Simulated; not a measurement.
Q: CsPbF3 (cubic perovskite, Pm-3m) is relaxed with PBE (plane waves, PAW). What lattice parameters of the conventional cell result?

A: a = 4.906 Å.

Q: Is it a metal or does it have a gap at this level?

A: A gap of 2.96 eV, direct.

The first step of the workflow began from a Materials Project structure, measured or hypothetical; the Crystallography Open Database files this formula in space group No. 221, but the cells were not matched. Its standing as an ambient phase is unchecked. The PBE relaxation kept the symmetry of its start; its stability against distortions is not shown here. Scalar-relativistic: spin–orbit coupling is off unless named, which matters more the heavier the elements.

Potentials: the later of the program's two PAW sets.
